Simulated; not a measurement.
GaN (wurtzite, P6_3mc) at seven volumes, LDA in a plane-wave PAW code, shape and atoms relaxed at each. One row is withheld.

| V (Å³/atom) | P (GPa) | gap on the k-mesh (eV) |
|---|---|---|
| 10.055 | 23.43 | 2.77 |
| 10.387 | 14.34 | 2.55 |
| 10.718 | ? | ? |
| 11.050 | 0.00 | 2.13 |
| 11.381 | -5.61 | 1.93 |
| 11.713 | -10.38 | 1.74 |
| 12.044 | -14.43 | 1.56 |

Question: Fit the shown pressures and predict the withheld one.

Answer: P = (3/2)B₀(x^(7/2) − x^(5/2))[1 + (3/4)(B′ − 4)(x − 1)] with x = (V₀/V)^(2/3). Least squares on the six rows gives V₀ = 11.050 Å³/atom, B₀ = 202 GPa, B′ = 4.36. At V = 10.718, x = 1.0205 and P = 6.59 GPa. The run itself gave 6.59 GPa.

Question: Do the same for the gap.

Answer: A parabola in y = ln(V/V₀) gives E_g = 2.13 + (-6.7)y + (1)y² eV; at y = -0.0305 that is 2.33 eV. The run gave 2.34 eV.

The LDA relaxation kept the symmetry of its start; phonons on a q-mesh show no instability. Spin–orbit coupling is left out wherever it is not named.

Potentials: the earlier of the program's two PAW sets. The files were generated under PBE; for other functionals the program regenerates the frozen cores, and for LDA and PBEsol the local potential too.
